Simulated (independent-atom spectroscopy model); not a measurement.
# K₂MnNb₆Cl₁₈: X-ray fluorescence

Material: K₂MnNb₆Cl₁₈, density 3.428 g/cm³ (from a DFT-relaxed cell). Calculated with the Sherman equation for a thick sample under monochromatic light: primary fluorescence only, ideal detector. Only a fixed set of main lines is modelled (Kα, Kβ; from Sc Lℓ, Lη, Lα, Lβ1-4,6,15, Lγ1-3; from Gd Mα and Mβ, which are rough), and Siegbahn partners within 80 eV are merged at their weighted mean. Lines under 1 keV or 0.3 % are left out.

Conditions: 40 keV photons, incidence 90°, take-off 30° from the surface.

```
energy (keV)  assignment  relative intensity  depth (μm)
      16.521      Nb Kα2                51.6          70
      16.615      Nb Kα1               100.0          71
      18.617    Nb Kβ1,3                33.0          93
      18.952      Nb Kβ2                 5.1          97
```

The depth is the 1/e sampling depth of each line in this geometry.

No peak is listed for K, Mn, Cl: its lines are not excited, lie outside the range or fall under the cut.
